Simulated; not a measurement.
LiOsO3 in space group R3c (No. 161; Li on 6a, Os on 6a, O on 18b) at seven volumes, plane-wave PAW PBEsol, shape and atoms relaxed at each. One row is withheld.

```csv
V (Å³/atom),P (GPa)
8.814,18.26
9.105,11.30
9.395,5.28
9.686,0.00
9.976,-4.65
10.267,-8.75
10.557,?
```

Task: Fit the shown pressures and predict the withheld one.

Result: Third-order Birch–Murnaghan: P = (3/2)B₀(x^(7/2) − x^(5/2))[1 + (3/4)(B′ − 4)(x − 1)] with x = (V₀/V)^(2/3). Least squares on the six rows gives V₀ = 9.685 Å³/atom, B₀ = 165.3 GPa, B′ = 3.39. At V = 10.557, x = 0.9441 and P = -12.30 GPa. The run itself gave -12.28 GPa.

The workflow started from a Materials Project entry (that database holds measured and hypothetical structures alike); the Crystallography Open Database copy checked does not list it. Its standing as an ambient phase is unchecked. Symmetry was held in the PBEsol relaxation, as lowered by the spin order; whether a distortion lowers the energy is not shown. Spin order of the final state: antiferromagnetic, chosen from 5 collinear starts compared on coarse meshes (ties went to the first, and starts can fall back to one state), not a proven ground state. No Hubbard U is applied. Scalar-relativistic: spin–orbit coupling is off unless named, which matters more the heavier the elements.

Potentials: the earlier of the program's two PAW sets. The files were generated under PBE; for other functionals the program regenerates the frozen cores, and for LDA and PBEsol the local potential too.
